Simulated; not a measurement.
According to plane-wave PAW PBE, AlIr in the rock salt structure (Fm-3m) relaxes to a = 5.049 Å. Al has 6 nearest neighbours from 2.52 Å (octahedral). Against the elements it lies at -0.035 eV/atom, with no fitted shifts.

Electronic character: metallic (no gap) in PBE without spin–orbit coupling.

An equation-of-state fit gives a bulk modulus of 155 GPa.

The start of the workflow was typed in or built on a structure type; neither database checked (COD, Materials Project) lists it. Its standing as an ambient phase is unchecked. Symmetry was held in the PBE relaxation; its stability against distortions is not shown here. No spin polarisation was allowed. The references are the lowest solids computed at this level, not always the standard phases. Spin–orbit coupling is left out wherever it is not named.

Potentials: the earlier of the program's two PAW sets.
